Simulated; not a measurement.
MgSe (zinc blende, F-43m), the unnamed program at the r²SCAN level (PAW), all energies at zero smearing, with the estimated change up to a 700 eV cutoff added, with one set of potentials and settings (totals compare only within such a set). Cell of 2 atoms (1 Se, 1 Mg): -7407.470 eV.

| element | reference phase | E (eV/atom) |
|---|---|---|
| Se | P3_121, 3 atoms in the cell | -5478.1269 |
| Mg | P6_3/mmc, 2 atoms in the cell | -1926.4086 |

Formation energy per atom, worked out: (-7407.470 − 1×(-5478.1269) − 1×(-1926.4086))/2 = -1.467 eV/atom (-142 kJ per mol of atoms), at 0 K, without zero-point energy or fitted corrections.

A made-up cell: these elements were put on the sites of a structure type; the Crystallography Open Database copy checked does not list it. COD files the formula under space group No. 225, so this cell is another polymorph or a model. Whether it is the stable phase at ambient conditions was not checked. Symmetry was held in the r²SCAN relaxation; whether a distortion lowers the energy is not shown. The references are the lowest solids computed at this level, not always the standard phases.

Potentials: the later of the program's two PAW sets.
